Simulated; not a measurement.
### Question
Each is relaxed and computed with PBEsol (plane waves, PAW). Which is the only one with a gap?
A) MoP, P-6m2 (Mo on 1a, P on 1f)
B) SiB2Mo5, I4/mcm (Si on 4a, B on 8h, Mo on 4c, Mo on 16l)
C) GeMo3, A15 (Cr3Si type)
D) LaMoN3, R3c (La on 6a, Mo on 6a, N on 18b)

### Answer
D, LaMoN3, R3c (La on 6a, Mo on 6a, N on 18b). LaMoN3: gap 1.05 eV (indirect); MoP: metal; SiB2Mo5: metal; GeMo3: metal. Standing as an ambient phase not checked: LaMoN3, R3c (La on 6a, Mo on 6a, N on 18b); SiB2Mo5, I4/mcm (Si on 4a, B on 8h, Mo on 4c, Mo on 16l); GeMo3, A15 (Cr3Si type). All cells were relaxed under the symmetry of their starts (and spin orders); stability against distortions was not tested throughout. Rows with no word on spin ran without spin polarisation. Spin–orbit coupling is left out wherever it is not named.

Potentials: the later of the program's two PAW sets.
